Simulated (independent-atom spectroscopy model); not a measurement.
**X-ray reflectivity of Hf / WSe₂ / Ru / ZrO₂ / Si**

Model calculation of the specular X-ray reflectivity by Parratt recursion with Névot-Croce roughness and Henke factors; no beam divergence or background; θ is the grazing angle of incidence, not 2θ. Photon energy 10000 eV; layers from the top.

| layer | density (g/cm³) | thickness (nm) | roughness of its top (nm) |
| --- | --- | --- | --- |
| Hf | 11.73 | 5.62 | 0.34 |
| WSe₂ | 8.45 | 16.3 | 0.86 |
| Ru | 11.94 | 28.7 | 0.79 |
| ZrO₂ | 5.13 | 4.5 | 0.67 |
| Si | 2.33 | substrate | 0.44 |

| θ (°) | log₁₀ R |
| --- | --- |
| 0.06 | -0.02 |
| 0.07 | -0.03 |
| 0.08 | -0.03 |
| 0.09 | -0.04 |
| 0.1 | -0.04 |
| 0.11 | -0.05 |
| 0.12 | -0.05 |
| 0.13 | -0.06 |
| 0.14 | -0.06 |
| 0.15 | -0.07 |
| 0.16 | -0.07 |
| 0.17 | -0.08 |
| 0.18 | -0.09 |
| 0.19 | -0.09 |
| 0.2 | -0.10 |
| 0.21 | -0.11 |
| 0.22 | -0.12 |
| 0.23 | -0.13 |
| 0.24 | -0.14 |
| 0.25 | -0.15 |
| 0.26 | -0.17 |
| 0.27 | -0.19 |
| 0.28 | -0.22 |
| 0.29 | -0.26 |
| 0.3 | -0.33 |
| 0.31 | -0.50 |
| 0.32 | -1.10 |
| 0.33 | -0.58 |
| 0.34 | -0.33 |
| 0.35 | -0.35 |
| 0.36 | -0.45 |
| 0.37 | -0.72 |
| 0.38 | -1.55 |
| 0.39 | -1.47 |
| 0.4 | -1.31 |
| 0.41 | -1.01 |
| 0.42 | -0.80 |
| 0.43 | -0.83 |
| 0.44 | -0.99 |
| 0.45 | -1.10 |

The reflectivity stays below one half from 0.3° on. Away from its ends the grid shows 2 minima deeper than 0.02 in log₁₀ R, and log₁₀ R is -1.1 at 0.45°.
